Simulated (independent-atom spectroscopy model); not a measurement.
Calculated: angle-resolved photoelectron peak ratio of a uniform film on a substrate, with effective attenuation lengths from TPP-2M inelastic mean free paths (nominal band gaps) corrected for elastic scattering by the single-scattering albedo, Dirac-Hartree-Slater cross sections, magic-angle geometry in the dipole approximation. Angles are from the surface normal. Film Si (2.12 g/cm³) on Al₂O₃ (3.95 g/cm³), photon energy 9251.7 eV, peaks Si 1s (film) and Al 1s (substrate).

Attenuation lengths: 12.4 nm for the film peak in the film, 12.8 nm for the substrate peak in the film and 12.7 nm in the substrate.

Problem. The model is R = R∞·[1 − exp(−d/(L_f cos θ))]/exp(−d/(L_s cos θ)), with L_f and L_s the lengths of the film and substrate peaks in the film, and R∞ = 1.281 the ratio of the two bulk signals. How thick is the film?

```csv
emission angle (°),film/substrate ratio
0,0.0806
10,0.0818
20,0.0859
30,0.0934
40,0.106
45,0.115
50,0.127
55,0.144
```

Solution. d = 0.76 nm. At normal emission 1 − exp(−d/L_f) = 0.0593 and exp(−d/L_s) = 0.943, which gives R ≈ 0.0806.
